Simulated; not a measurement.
With DFT-r²SCAN with PAW potentials, SiO$_{2}$ in the tetragonal phase (P4_32_12; Pearson symbol tP36) relaxes to a = 7.529 Å, c = 8.638 Å. Si on 4a has 4 nearest neighbours from 1.61 Å (tetrahedral); Si on 8b has 4 nearest neighbours from 1.61 Å (tetrahedral); O on 8b has 2 nearest neighbours from 1.61 Å (bent); O on 8b has 2 nearest neighbours from 1.61 Å (bent). Its formation energy from the elements is -2.98 eV/atom, with no fitted shifts.

It is gapped at this level: 6.36 eV (indirect). The valence maximum lies at X and the conduction minimum at Γ. The screened hybrid HSE06 puts the gap at 7.57 eV. The electron mass is 0.53 mₑ (isotropic).

Bader charges are Si +3.37, O -1.69 to -1.68 e.

The workflow started from a Materials Project entry (that database holds measured and hypothetical structures alike); the Crystallography Open Database files this formula in space group No. 96, but the cells were not matched. It is not the phase usual at ambient conditions (space group No. 92, 152, 154). Symmetry was held in the r²SCAN relaxation; whether a distortion lowers the energy is not shown. The references are the lowest solids computed at this level, not always the standard phases (solids in place of the gases).

Potentials: the earlier of the program's two PAW sets. The files were generated under PBE; for other functionals the program regenerates the frozen cores, and for LDA and PBEsol the local potential too.
